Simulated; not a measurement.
Values for one crystal, relaxed and computed with PBE (plane waves, PAW); other levels are named.

| Item | Value |
|---|---|
| Volume per atom | 10.70 Å³ |
| Electronic character | metallic (no gap) |
| Density of states at the Fermi level | 0.71 states/eV per atom (mean over ±0.08 eV) |
| Gap with spin–orbit coupling | none (metallic) |
| Bulk modulus (Birch–Murnaghan fit) | 3180 kbar |
| Pressure derivative B′ | 4.8 |
| Formation energy from the elements (no fitted shifts) | 119 kJ/mol of atoms |

Task: Pick the material that matches.
A. IrPdN2, R-3m (Ir on 3b, Pd on 3a, N on 6c)
B. IrC, P-6m2 (Ir on 1a, C on 1d)
C. PtC, zinc blende
D. SiC, rock salt

Result: B, IrC, P-6m2 (Ir on 1a, C on 1d)

The start of the workflow was typed in or built on a structure type; neither database checked (COD, Materials Project) lists it. Its standing as an ambient phase is unchecked. Symmetry was held in the PBE relaxation; whether a distortion lowers the energy is not shown. No spin polarisation was allowed. Its formation energy is positive at this level, so the cell may be metastable or incomplete. The references are the lowest solids computed at this level, not always the standard phases. Spin–orbit coupling is left out wherever it is not named.

Potentials: the earlier of the program's two PAW sets.
